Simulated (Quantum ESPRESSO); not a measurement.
CaCl₂ (changed cell): field gradients at the nuclei

```xyz
6
Lattice="6.4693 0.0000 0.0000 0.0000 6.4693 0.0000 0.0000 0.0000 4.1006" Properties=species:S:1:pos:R:3 pbc="T T T"
Ca     3.2346     3.2346     2.0503
Ca     0.0000     0.0000     0.0000
Cl     4.5148     4.5148     0.0000
Cl     1.9545     1.9545     0.0000
Cl     5.1892     1.2801     2.0503
Cl     1.2801     5.1892     2.0503
```
The cell was made here from a computed Materials Project entry: strained by -2 % along the unique axis and by +1 % across it, atoms relaxed (PBE without dispersion, pw.x of a modified build of Quantum ESPRESSO, symmetry kept). The parent is CaCl2 in P4₂/mnm; whether this form has been observed was not checked. Stability against distortions was not tested.

Principal values are ordered |Vxx| ≤ |Vyy| ≤ |Vzz|, η = (Vxx − Vyy)/Vzz, and C_Q = eQVzz/h is given by its size. Cores are frozen. Against all-electron runs on small test molecules, this scheme's |Vzz| missed by −3 to −9 % on Cl. Ca had no test against all-electron runs.

Quadrupole moments taken as inputs (sizes, barn, from the tables of PySCF and pymatgen): ⁴³Ca 0.0408, ³⁵Cl 0.0817.

Task: What do the calculations give at each independent site (field gradients by PBE PAW (JTH datasets; density from pw.x of Quantum ESPRESSO, gradients reconstructed from it by a script), 25 Ha, k-mesh 4×4×6 through Γ)?

Result: 
```csv
site,site symmetry,Vzz (10²¹ V/m²),η_Q,∣C_Q∣ (MHz)
"Ca (atoms 1, 2)",mmm,-0.81,0.28,0.79 (⁴³Ca)
"Cl (atoms 3, 4, 5, 6)",m2m,-5.16,0.58,10.2 (³⁵Cl)
```
